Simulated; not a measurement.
In PBE+D3(BJ) (plane waves, PAW), Zr in the hexagonal phase (P6/mmm; Zr on 1b, Zr on 2c) relaxes to a = 4.971 Å, c = 3.108 Å.

Electronic character: metallic (no gap).

An equation-of-state fit gives a bulk modulus of 1010 kbar. The relaxed-ion elastic constants in GPa are C11 = 175, C12 = 79.3, C13 = 48.4, C33 = 209, C44 = 33.3. The elastic constants imply a Debye temperature near 307 K.

This is a known high-pressure phase of the composition, computed here at zero pressure and temperature. The PBE+D3(BJ) relaxation kept the symmetry of its start; its stability against distortions is not shown here. The run is not spin-polarised. The pairwise dispersion correction was not fitted to metals. As this level gives no gap, shear constants depend on the k-mesh and smearing (Fermi–Dirac, 0.1 eV here). Axis ratios of metals converge slowly with the k-mesh, so a and c are less sure than the volume. Spin–orbit coupling is left out wherever it is not named.

Potentials: the later of the program's two PAW sets.
